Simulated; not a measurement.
The relaxed structure here is a generated cell of BaTe2: the first start was made by placing the elements on the sites of a structure type, and the end was not matched to a known phase here, so it may be hypothetical.

The end point of a relaxation of BaTe2. These are r2SCAN (plane waves to 500 eV, PAW, scalar-relativistic) values and carry that method's errors.

```xyz
12
Lattice="6.0085 0.0000 0.0000 -3.0043 5.2035 0.0000 0.0000 0.0000 16.5425" Properties=species:S:1:pos:R:3 pbc="T T T"
Ba     0.0000     3.4690     1.8177
Ba     3.0043     1.7345    10.0889
Ba     3.0043     1.7345    14.7248
Ba     0.0000     3.4690     6.4536
Te     0.0000     0.0000     0.0000
Te     0.0000     0.0000     8.2713
Te     4.5085     0.8661     4.1356
Te     1.5042     4.3375    12.4069
Te     3.0043     3.4714     4.1356
Te    -1.5042     4.3375    12.4069
Te     1.5001     0.8661     4.1356
Te     0.0000     1.7321    12.4069
```

Question: Find the space group and the Wyckoff positions (tolerance 0.01 Å).

Answer: Space group P6₃/mmc (No. 194); a = b = 6.0085 Å, c = 16.5425 Å, α = β = 90.00°, γ = 120.00°

```
atom  site  symmetry       x       y       z
----  ----  --------  ------  ------  ------
Ba      4f       3m.  0.3333  0.6667  0.1099
Te      2a      -3m.  0.0000  0.0000  0.0000
Te      6h       mm2  0.3329  0.1664  0.2500
```

Question: Give the shortest distances between elements (the closest pairs, up to four, under 3.6 Å).

Answer: Te–Te 3.00 Å.

The volume per atom is 43.10 Å³ and the density is 5.04 g/cm³. The band gap is zero (metallic) and the density of states at the Fermi level comes out as about 0.22 states/eV/atom (0.05 eV Fermi–Dirac broadening, 7×7×3 k-mesh).

The run was made without spin polarisation, so magnetic order was not tested.

The run could not lose the symmetry of its start: the end is stationary, and may be a saddle point rather than a minimum.
